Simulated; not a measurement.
V3O5:
```yaml
crystal:
  lattice:
    - [-5.04470, 0.00000, 0.00000]
    - [-2.58665, 2.38182, 6.42852]
    - [-2.47782, 5.00815, 0.00000]
  atoms:
    - { symbol: V, position: [0.37103, 0.22260, 0.54127] }
    - { symbol: V, position: [0.62897, 0.77740, 0.45873] }
    - { symbol: V, position: [0.36735, 0.71969, 0.03587] }
    - { symbol: V, position: [0.63265, 0.28031, 0.96413] }
    - { symbol: V, position: [0.00000, 0.50000, 0.00000] }
    - { symbol: V, position: [0.00000, 0.00000, 0.50000] }
    - { symbol: O, position: [0.80755, 0.75013, 0.74659] }
    - { symbol: O, position: [0.19245, 0.24987, 0.25341] }
    - { symbol: O, position: [0.95208, 0.66444, 0.22845] }
    - { symbol: O, position: [0.04792, 0.33556, 0.77155] }
    - { symbol: O, position: [0.65591, 0.16149, 0.71852] }
    - { symbol: O, position: [0.34409, 0.83851, 0.28148] }
    - { symbol: O, position: [0.26431, 0.94727, 0.71674] }
    - { symbol: O, position: [0.73569, 0.05273, 0.28326] }
    - { symbol: O, position: [0.57423, 0.44091, 0.22035] }
    - { symbol: O, position: [0.42577, 0.55909, 0.77965] }
```
The run is spin-polarised; directions of the spins, atom by atom: ↑ ↑ ↑ ↑ ↓ ↑ 0 0 0 0 0 0 0 0 0 0.

Relaxed with r²SCAN. Special points in fractions of this cell's reciprocal vectors: Γ (0.000, 0.000, 0.000); X (0.500, 0.000, 0.000); Y (0.000, 0.500, 0.000); Z (0.000, 0.000, 0.500); R (0.500, 0.500, 0.500); T (0.000, 0.500, 0.500); U (0.500, 0.000, 0.500); V (0.500, 0.500, 0.000).

**Question.** List the band energies nearest the Fermi level at these points for plane-wave PAW r²SCAN.

**Answer.** In eV from the Fermi level; about four levels below and three above (degenerate sets whole), none deeper than 8.9 eV; points with the same levels are listed once.

| k | below | above |
|---|---|---|
| Γ ↑ | -0.46 -0.41 -0.28 -0.24 | 0.18 0.27 0.46 |
| X ↑ | -0.66 -0.48 -0.27 -0.16 | 0.05 0.34 0.45 |
| Y ↑ | -0.41 -0.38 -0.36 -0.28 | 0.16 0.34 0.41 |
| Z ↑ | -0.44 -0.28 -0.21 -0.07 | 0.18 0.50 0.66 |
| R ↑ | -0.51 -0.51 -0.26 -0.04 | 0.19 0.35 0.35 |
| T ↑ | -0.52 -0.44 -0.24 -0.06 | 0.08 0.12 0.36 |
| U ↑ | -0.56 -0.34 -0.26 -0.06 | 0.25 0.34 0.40 |
| V ↑ | -0.57 -0.32 -0.30 -0.14 | 0.24 0.35 0.37 |
| Γ ↓ | -3.11 -3.10 -3.03 -0.66 -0.63 | 0.57 1.10 1.24 |
| X ↓ | -3.34 -3.24 -0.69 -0.53 | 0.46 1.02 1.51 |
| Y ↓ | -3.23 -3.20 -0.65 -0.52 | 0.57 1.09 1.09 |
| Z ↓ | -3.27 -3.09 -0.64 -0.39 | 0.60 1.24 1.26 |
| R ↓ | -3.34 -3.28 -0.83 -0.47 | 0.60 1.16 1.46 |
| T ↓ | -3.13 -3.01 -0.66 -0.54 | 0.42 1.19 1.34 |
| U ↓ | -3.33 -3.24 -0.80 -0.29 | 0.72 1.16 1.28 |
| V ↓ | -3.38 -3.34 -0.59 -0.33 | 0.52 0.82 1.26 |

Space group P-1. The first step of the workflow began from a Materials Project structure, measured or hypothetical; the Crystallography Open Database copy checked does not list it. COD files the formula under space group No. 13, 14, 15. Its standing as an ambient phase is unchecked. The r²SCAN relaxation kept the symmetry of its start, as lowered by the spin order; its stability against distortions is not shown here. The final state is ferrimagnetic, the only order run, not a proven ground state. Other orbital occupations within this spin state were not tried. No Hubbard U is applied. The run gives a metal, whereas V3O5 is a semiconductor at room temperature; semilocal functionals without U, or a wrong spin order, can close a gap. Point labels follow the cell and symmetry of the run.

Potentials: the later of the program's two PAW sets.
